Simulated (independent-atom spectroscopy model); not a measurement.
## Ion backscattering of Nb₆Tl₂VCl₁₈

Material: Nb₆Tl₂VCl₁₈, density 4.316 g/cm³ (from a DFT-relaxed cell). Simulated ion backscattering from a thin film (Rutherford cross sections with L'Ecuyer screening, mean atomic weights, no energy loss or resonances); ideal resolution, and atoms about as light as the ion give no peak.

Conditions: 2 MeV ⁴He ions, scattering angle 150°.

```tsv
energy (keV)	assignment	relative intensity	kinematic factor	cross section (b/sr)
1310	Cl	39.4	0.6549	0.420
1491	V	4.0	0.7454	0.776
1703	Nb	77.5	0.8514	2.48
1859	Tl	100.0	0.9295	9.59
```

Q: How do the shares of the listed intensity compare with the atomic fractions?

A: Tl: 45.3 % of the intensity, 7.4 % of the atoms; Nb: 35.1 % of the intensity, 22.2 % of the atoms; Cl: 17.8 % of the intensity, 66.7 % of the atoms; V: 1.8 % of the intensity, 3.7 % of the atoms. The Rutherford cross section grows roughly as Z².
